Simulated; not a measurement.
Sn (beta-Sn type, space group I4_1/amd), map of one atom of the cell

Sn (beta-Sn type, space group I4_1/amd)

```yaml
crystal:
  lattice:
    - [-2.91651, 2.91651, 1.57919]
    - [2.91651, -2.91651, 1.57919]
    - [2.91651, 2.91651, -1.57919]
  atoms:
    - { symbol: Sn, position: [0.75000, 0.25000, 0.50000] }
    - { symbol: Sn, position: [0.00000, 0.00000, 0.00000] }
```

Two-dimensional scan of atom 2 (Sn, nearest neighbour Sn at 3.022 Å; its periodic images, 3.16 Å or more away, move with it): u runs along (0.707, 0.707, 0.000), v along (0.000, 0.000, 1.000) (Cartesian). Cell and other atoms are fixed.

The numbers are results of PBEsol (plane waves to 420 eV, PAW, scalar-relativistic), not measurements. k mesh 13×13×13 (Γ-centred), Fermi-Dirac smearing 0.05 eV. Energies are smeared free energies. With partly filled bands, energies and forces of such displacements shift with the k mesh and the smearing. Fu and Fv are the components of the force on the atom. Sn was relaxed with its symmetry unable to fall. ΔE is measured from the undisplaced structure. Axes are in Å.

ΔE (eV/cell), with u across and v down:

```tsv
v \ u	-0.450	-0.225	0.000	0.225	0.450
-0.450	0.435	0.129	0.033	0.129	0.435
-0.225	0.414	0.107	0.010	0.107	0.414
0.000	0.404	0.098	0.000	0.098	0.404
0.225	0.414	0.107	0.010	0.107	0.414
0.450	0.435	0.129	0.033	0.129	0.435
```

Fv (eV/Å), with u across and v down:

```
v \ u   -0.450  -0.225  0.000  0.225  0.450
------  ------  ------  -----  -----  -----
-0.450    0.10    0.10   0.10   0.10   0.10
-0.225    0.08    0.08   0.08   0.08   0.08
0.000     0.00    0.00   0.00   0.00   0.00
0.225    -0.08   -0.08  -0.08  -0.08  -0.08
0.450    -0.10   -0.10  -0.10  -0.10  -0.10
```

Derived quantities:

Principal force constants in the plane (five-point differences of the forces): 0.4 and 3.8 eV/Å²
Softest direction at the centre: along v
Centre of the map: a minimum
Lowest place on the grid: u = 0.000 Å, v = 0.000 Å (0 meV/cell)
Highest place on the grid, met at several equal points: u = -0.450 Å, v = -0.450 Å; u = 0.450 Å, v = -0.450 Å; u = -0.450 Å, v = 0.450 Å; u = 0.450 Å, v = 0.450 Å (435 meV/cell)

The 25 points together took roughly 21 core-minutes.

(For displaced atoms, the force is minus the slope of the energy, and its curvature is a force constant, which sets phonon frequencies.)
